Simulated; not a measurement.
KTlO2 in space group R-3m (No. 166; K on 3b, Tl on 3a, O on 6c) at seven volumes, plane-wave PAW r²SCAN, shape and atoms relaxed at each. One row is withheld.

```
V (Å³/atom)  P (GPa)  gap on the k-mesh (eV)
-----------  -------  ----------------------
14.298         10.05                    1.63
14.769          6.09                    1.52
15.240          2.77                    1.41
15.712          0.00                    1.31
16.183         -2.33                    1.21
16.654             ?                       ?
17.126         -5.91                    1.04
```

Fit the shown pressures and predict the withheld one.

P = (3/2)B₀(x^(7/2) − x^(5/2))[1 + (3/4)(B′ − 4)(x − 1)] with x = (V₀/V)^(2/3). Least squares on the six rows gives V₀ = 15.711 Å³/atom, B₀ = 84.6 GPa, B′ = 4.90. At V = 16.654, x = 0.9619 and P = -4.28 GPa. The run itself gave -4.28 GPa.

Do the same for the gap.

A parabola in y = ln(V/V₀) gives E_g = 1.31 + (-3.3)y + (2)y² eV; at y = 0.0583 that is 1.12 eV. The run gave 1.12 eV.

The first step of the workflow began from a Materials Project structure, measured or hypothetical; the Crystallography Open Database copy checked does not list it. Its standing as an ambient phase is unchecked. The cell was relaxed with r²SCAN under the symmetry of its start; its stability against distortions is not shown here. Spin–orbit coupling is left out wherever it is not named.

Potentials: the later of the program's two PAW sets.
